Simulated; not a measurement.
A generated cell, not matched to a known phase here, of MgPt: P6₃/mmc (No. 194), hP4; a = b = 4.446 Å, c = 5.159 Å, α = β = 90.00°, γ = 120.00°; Mg 2d (0.667, 0.333, 0.250); Pt 2c (0.333, 0.667, 0.250). Calculation: PBEsol (plane waves to 420 eV, PAW, scalar-relativistic). Element references, the lowest calculated here: Pt (Fm-3m), Mg (P6₃/mmc).

Question: What formation energy of this P6₃/mmc form of MgPt from the elements does PBEsol give?

Answer: 0.06 eV/atom.

This cell is compared with the elements alone. Its positive formation energy says that this structure is unfavourable, not that Mg and Pt form no stable compound. Values are rounded to 0.01 eV/atom. Not shown to be the ambient phase of their composition (a lower form may be missing, and a cell relaxed within its start's symmetry can be a saddle point): MgPt (P6₃/mmc). Spin-orbit coupling is missing from these energies, which matters for elements this heavy. The compounds carry no spin polarisation.
